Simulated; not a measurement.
With DFT-r²SCAN with PAW potentials, Cs$_{2}$O$_{2}$ in the orthorhombic phase (Immm; Cs on 4i, O on 4g) relaxes to a = 4.314 Å, b = 6.460 Å, c = 7.548 Å. Against the elements it lies at -1.12 eV/atom, with no fitted shifts.

The Kohn–Sham gap is 2.13 eV (indirect). Electrons at the band edge weigh 0.52, 0.57, 0.69 mₑ (principal values). The hole mass is 1.3, 1.6, 2.8 mₑ (principal values).

An equation-of-state fit gives a bulk modulus of 24.4 GPa. Bader charges are Cs +0.81, O -0.81 e.

The workflow started from a Materials Project entry (that database holds measured and hypothetical structures alike); the Crystallography Open Database copy checked does not list it. Whether it is the stable phase at ambient conditions was not checked. Symmetry was held in the r²SCAN relaxation; whether a distortion lowers the energy is not shown. The references are the lowest solids computed at this level, not always the standard phases (solids in place of the gases). Spin–orbit coupling is left out wherever it is not named.

Potentials: the later of the program's two PAW sets.
